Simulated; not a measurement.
An input:

Input:
```yaml
crystal:
  lattice:
    - [1.2538095105, 0.7238872584, 6.2247467813]
    - [-1.2538095105, 0.7238872584, 6.2247467813]
    - [0.0, -1.4477745168, 6.2247467813]
  atoms:
    - { symbol: C, position: [0.7356438124, 0.7356438124, 0.7356438124] }
    - { symbol: C, position: [0.8193568363, 0.8193568363, 0.8193568363] }
    - { symbol: C, position: [0.1806431637, 0.1806431637, 0.1806431637] }
    - { symbol: C, position: [0.2643561876, 0.2643561876, 0.2643561876] }
    - { symbol: C, position: [0.9587967957, 0.9587967957, 0.9587967957] }
    - { symbol: C, position: [0.0412032043, 0.0412032043, 0.0412032043] }
kpoints:
  mp_grid: { grid: [13, 13, 13] }
hamiltonian:
  xc: r2scan
  pseudopotentials: { paw: { folder: ./paw }, kind: paw }
scf:
  occupations: { method: gaussian, width: 0.01 }
relax:
  f_tol: 0.002
  max_steps: 60
  cell: { stress_tol: 0.03 }
output: { eigenvalues: true }
```

Q: How many symmetry operations and irreducible k-points will the run report?

A: 12 operations, 231 of 2197 k-points.

Q: With a cutoff of 500 eV, how many plane waves at Γ?

A: 881.

It took roughly 30 core-seconds on shared server cores.

Space group R-3m. The start of the workflow was typed in or built on a structure type; the Crystallography Open Database files this formula in space group No. 166, but the cells were not matched. It is not the phase usual at ambient conditions (space group No. 194, 227). The r²SCAN relaxation kept the symmetry of its start; whether a distortion lowers the energy is not shown.

Potentials: the earlier of the program's two PAW sets. The files were generated under PBE; for other functionals the program regenerates the frozen cores, and for LDA and PBEsol the local potential too.

The program is a plane-wave DFT code.
